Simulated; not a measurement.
CdF2:
Space group Fm-3m (No. 225); a = 5.4815 Å, b = 5.4815 Å, c = 5.4815 Å, α = 90.00°, β = 90.00°, γ = 90.00°

```
atom  site  symmetry       x       y       z
----  ----  --------  ------  ------  ------
Cd      4a      m-3m  0.0000  0.0000  0.0000
F       8c      -43m  0.2500  0.2500  0.2500
```
(The calculation used a cell of 3 atoms; values per cell refer to that cell.)

A property workflow with the unnamed program at the PBE level (PAW), all on one shared machine, so costs are rough. They are CPU times relative to one bare SCF run on the 9×9×9 mesh, and much of their spread comes from the work within each step: the first relaxation, from a smaller cell, took 8 SCF runs, the equation of state took 6, and the DOS used a denser 13×13×13 mesh.

| step | k-mesh, cutoff | relative cost |
|---|---|---|
| first relaxation (coarse mesh) | 8×8×8, 420 eV | 7 |
| final relaxation | 9×9×9, 420 eV | 2 |
| SCF, bands and DOS | 9×9×9, 420 eV | 7 |
| effective masses | 9×9×9, 420 eV | 2 |
| six volumes for the equation of state | 9×9×9, 420 eV | 6 |

The cell was relaxed with PBE under the symmetry of its start. Spin–orbit coupling is left out wherever it is not named.

Potentials: the later of the program's two PAW sets.
